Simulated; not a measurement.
Calculated with an electronic-structure code: Lu₂Si₂O₇, vacancy hop by nudged elastic band

The command:

```bash
dft run input.yaml --threads 4 --pin off --max-ram 8192MiB --backend cpu --events-out ev --progress --plain --runs-dir out
```

Input:

```yaml
crystal:
  lattice:
    - [3.366585, 4.398666, 0.0]
    - [3.366585, -4.398666, 0.0]
    - [1.949114, 0.0, -9.177744]
  atoms:
    - { symbol: Lu, position: [0.30891545, 0.69134502, -0.00121008] }
    - { symbol: Si, position: [0.21609717, 0.21752822, 0.29467957] }
    - { symbol: Si, position: [0.78060535, 0.78250684, 0.21059942] }
    - { symbol: O, position: [0.00257423, 0.00082406, 0.25227834] }
    - { symbol: O, position: [0.38248134, 0.38700286, 0.1376476] }
    - { symbol: O, position: [0.6115321, 0.62045228, 0.35753117] }
    - { symbol: O, position: [0.38922279, 0.08164972, 0.39000709] }
    - { symbol: O, position: [0.91312255, 0.6085806, 0.11361494] }
    - { symbol: O, position: [0.61659114, 0.9137813, 0.10893857] }
    - { symbol: O, position: [0.09094719, 0.39144046, 0.38724687] }
    - { symbol: Lu, position: [0.30465929, 0.6822264, 0.4995642] }
    - { symbol: Lu, position: [0.68535726, 0.30821456, 0.50079104] }
    - { symbol: Si, position: [0.22320016, 0.2159392, 0.79767046] }
    - { symbol: Si, position: [0.7747777, 0.77686911, 0.70889183] }
    - { symbol: O, position: [0.00075126, 0.00305475, 0.7529343] }
    - { symbol: O, position: [0.38847363, 0.39151597, 0.63795595] }
    - { symbol: O, position: [0.61854709, 0.61193551, 0.85586425] }
    - { symbol: O, position: [0.38463922, 0.08321685, 0.88959454] }
    - { symbol: O, position: [0.91319572, 0.60453651, 0.609306] }
    - { symbol: O, position: [0.61053454, 0.91592388, 0.61123814] }
    - { symbol: O, position: [0.08333761, 0.39135681, 0.88983083] }
kpoints:
  mp_grid: { grid: [3, 3, 2] }
magnetization:
  spin_polarized: false
scf:
  occupations: { method: fermi_dirac, width: 0.05 }
hamiltonian:
  pseudopotentials: { kind: paw }
  xc: pbe
basis:
  ecutwfc: 420
neb:
  images: 3
  relax_end_points: true
  climbing: true
  f_tol: 0.1
  max_iterations: 40
  order_check: false
  final_atoms:
    - { symbol: Lu, position: [0.68701312, 0.30731072, -0.0024797] }
    - { symbol: Si, position: [0.21609717, 0.21752822, 0.29467957] }
    - { symbol: Si, position: [0.78060535, 0.78250684, 0.21059942] }
    - { symbol: O, position: [0.00257423, 0.00082406, 0.25227834] }
    - { symbol: O, position: [0.38248134, 0.38700286, 0.1376476] }
    - { symbol: O, position: [0.6115321, 0.62045228, 0.35753117] }
    - { symbol: O, position: [0.38922279, 0.08164972, 0.39000709] }
    - { symbol: O, position: [0.91312255, 0.6085806, 0.11361494] }
    - { symbol: O, position: [0.61659114, 0.9137813, 0.10893857] }
    - { symbol: O, position: [0.09094719, 0.39144046, 0.38724687] }
    - { symbol: Lu, position: [0.30465929, 0.6822264, 0.4995642] }
    - { symbol: Lu, position: [0.68535726, 0.30821456, 0.50079104] }
    - { symbol: Si, position: [0.22320016, 0.2159392, 0.79767046] }
    - { symbol: Si, position: [0.7747777, 0.77686911, 0.70889183] }
    - { symbol: O, position: [0.00075126, 0.00305475, 0.7529343] }
    - { symbol: O, position: [0.38847363, 0.39151597, 0.63795595] }
    - { symbol: O, position: [0.61854709, 0.61193551, 0.85586425] }
    - { symbol: O, position: [0.38463922, 0.08321685, 0.88959454] }
    - { symbol: O, position: [0.91319572, 0.60453651, 0.609306] }
    - { symbol: O, position: [0.61053454, 0.91592388, 0.61123814] }
    - { symbol: O, position: [0.08333761, 0.39135681, 0.88983083] }
```

Origin of the cell: a database entry, scaled a little.

The cell is 1×1×2 cells of Lu2Si2O7 with one Lu taken out; atom 1 (Lu) hops into the empty site, 3.35 Å away before the end points are relaxed. All atoms were shaken by about 0.02 Å first.

Output (shortened):

```
Warning: neb: disabling space-group detection — the band's intermediate images generally break the endpoint symmetry, so no spatial operation reduces the k-mesh or symmetrises the density, ex […]
Pseudopotentials: kind: paw
Pseudopotential: Lu, paw, valence charge 25, recommended cutoff 420 eV (normal), Lu.paw
Pseudopotential: Si, paw, valence charge 4, recommended cutoff 420 eV (normal), Si.paw
Pseudopotential: O, paw, valence charge 6, recommended cutoff 420 eV (normal), O.paw
Functional definition: PBE
  exchange = pbe_x(kappa = kappa, mu = beta*pi^2/3)
  correlation = pbe_c(beta = beta)
parallel-image band execution: 3 concurrent image workers
NEB image 0
Crystal: 21 atoms, lattice volume = 271.817 Å³
Basis set: ecut = 420 eV, 5327 PW (Γ), exchange–correlation on 80×80×128 points (8 copies of the dense FFT grid, shifted against one another)
[… 9 lines left out …]
Initial density: superposition of atomic densities (neutral atoms: chi_scale 0, normalization atom), corrected by the library's trained network
Functional: x = pbe(κ = 0.804, μ = 0.219515), c = pbe(β = 0.066725)
SCF iter   1: F=—  HF=-54704.573294 eV  Δρ=8.65e-3  dr2=2.87e-1  defer=109
SCF iter   2: F=—  HF=-54704.560624 eV  Δρ=5.00e-3  dr2=1.02e-1  defer=144
SCF iter   3: F=—  HF=-54704.573669 eV  Δρ=6.78e-3  dr2=1.23e-1  defer=144
[… 12 lines left out …]
SCF iter  16: F=—  HF=-54704.549040 eV  Δρ=1.16e-5  dr2=4.54e-7  defer=141
SCF iter  17: F=—  HF=-54704.549040 eV  Δρ=5.85e-6  dr2=1.08e-7  defer=141
SCF iter  18: F=-54704.549040 eV  HF=-54704.549040 eV  Δρ=2.96e-6  dr2=2.97e-8
NEB iter   1: max|band force component| = 1.846e1 eV/Å  barrier→ = 15.4291 eV  barrier← = 15.4291 eV  Δτ_max = 0.2000 Å  (122 SCF iters)
NEB iter   2: max|band force component| = 9.033e0 eV/Å  barrier→ = 7.2985 eV  barrier← = 7.2984 eV  Δτ_max = 0.2000 Å  (58 SCF iters)
NEB iter   3: max|band force component| = 2.743e0 eV/Å  barrier→ = 4.5166 eV  barrier← = 4.5166 eV  Δτ_max = 0.1661 Å  (49 SCF iters)
NEB iter   4: max|band force component| = 7.094e-1 eV/Å  barrier→ = 3.9526 eV  barrier← = 3.9525 eV  Δτ_max = 0.0586 Å  (49 SCF iters)
NEB iter   5: max|band force component| = 4.999e-1 eV/Å  barrier→ = 3.8625 eV  barrier← = 3.8624 eV  CI = image 2  Δτ_max = 0.1873 Å  (42 SCF iters)
NEB iter   6: max|band force component| = 5.065e-1 eV/Å  barrier→ = 3.6962 eV  barrier← = 3.6961 eV  CI = image 2  Δτ_max = 0.0950 Å  (48 SCF iters)
NEB iter   7: max|band force component| = 5.638e-1 eV/Å  barrier→ = 3.6315 eV  barrier← = 3.6314 eV  CI = image 2  Δτ_max = 0.0357 Å  (45 SCF iters)
NEB iter   8: max|band force component| = 4.097e-1 eV/Å  barrier→ = 3.5977 eV  barrier← = 3.5977 eV  CI = image 2  Δτ_max = 0.0488 Å  (38 SCF iters)
NEB iter   9: max|band force component| = 1.153e-1 eV/Å  barrier→ = 3.5812 eV  barrier← = 3.5811 eV  CI = image 2  Δτ_max = 0.0176 Å  (38 SCF iters)
NEB iter  10: max|band force component| = 7.277e-2 eV/Å  barrier→ = 3.5793 eV  barrier← = 3.5793 eV  CI = image 2  Δτ_max = 0.0000 Å  (34 SCF iters)
--- NEB band (5 images, 10 band iterations, 523 SCF iterations, 341 more in tests of the images' electronic states and relaxations of end points) ---
  forward barrier  = 3.579317 eV
  backward barrier = 3.579251 eV
  lagrangian_above_aufbau_ev (what the smearing adds, to first order; not taken off the barriers): saddle image -0.095429 eV, end points -0.082314 and -0.082653 eV
  climbing image's point = of an order that was not read
  energies are F+E_penalty+E_count in eV, relative to image 0
  image     s (Å)  Δ vs image 0  max|band force component| (eV/Å)
      0    0.0000      0.000000                                 —
      1    1.3291      1.475391                          2.742e-2
  *   2    2.6582      3.579317                          7.277e-2
      3    3.9834      1.563237                          2.133e-2
      4    5.3083      0.000066                                 —
```

The converged band:

| image | path over all atoms (Å) | ΔF (eV) | Lu x | y | z (Å) |
| --- | --- | --- | --- | --- | --- |
| 0 | 0.00 | 0.000 | 3.36 | -1.46 | 0.00 |
| 1 | 1.33 | 1.475 | 3.36 | -1.10 | 0.00 |
| 2 | 2.66 | 3.579 | 3.36 | -0.02 | 0.00 |
| 3 | 3.98 | 1.563 | 3.36 | 1.06 | 0.00 |
| 4 | 5.31 | 0.000 | 3.36 | 1.46 | 0.00 |

Highest image (2), forces in eV/Å:

```xyz
21
Lattice="3.367 4.399 0.000 3.367 -4.399 0.000 1.949 0.000 -9.178" Properties=species:S:1:pos:R:3:forces:R:3 pbc="T T T" image=2
Lu    3.363   -0.019   -0.002    0.000   -0.076    0.000
Si    1.759    0.008   -2.932   -0.073   -0.003    0.041
Si    5.506   -0.002   -2.027    0.050   -0.020   -0.060
O     0.100    0.010   -2.988   -0.014    0.006    0.016
O     1.878    0.002   -1.354    0.031   -0.008   -0.034
O     4.414    0.007   -3.235   -0.010    0.021   -0.010
O     2.280    1.373   -3.638    0.016   -0.018    0.001
O     5.090    1.208   -1.028   -0.014    0.013    0.018
O     5.087   -1.233   -1.055   -0.015    0.035    0.048
O     2.277   -1.357   -3.641    0.018    0.008    0.016
Lu    4.337   -1.670   -4.589    0.000    0.001   -0.001
Lu    4.338    1.682   -4.592    0.000    0.004    0.001
Si    3.170   -0.005   -7.154   -0.050   -0.020    0.059
Si    6.916    0.006   -6.250    0.072   -0.003   -0.041
O     1.842    0.001   -6.194    0.015    0.009   -0.015
O     4.261    0.005   -5.946    0.011    0.021    0.009
O     6.796   -0.001   -7.827   -0.030   -0.007    0.034
O     3.584    1.207   -8.151    0.014    0.013   -0.018
O     6.398    1.374   -5.546   -0.016   -0.019    0.000
O     6.396   -1.357   -5.538   -0.018    0.007   -0.016
O     3.591   -1.235   -8.129    0.015    0.035   -0.048
```

Barrier of this path: 3.58 eV forwards, 3.58 eV backwards, after 10 band iterations.

Caveats: no moments, though an odd count or open d shells may carry them; no spin-orbit coupling, though heavy elements are present; the k mesh is coarse if the cell is a metal; a small cell with a neutral vacancy and no spin, whose shape can make like sites unlike; the cell is held at a rescaled volume, and strain moves barriers; the hop was drawn among near neighbours and need not be the easiest path; few images and a loose tolerance, and neither the top nor the ends were tested for their order; another atom moves far along the path.

It ran for 13 min on 4 threads of Arm Neoverse V2, with other jobs on the host, peak memory 1.7 GiB, from the program's own first density.
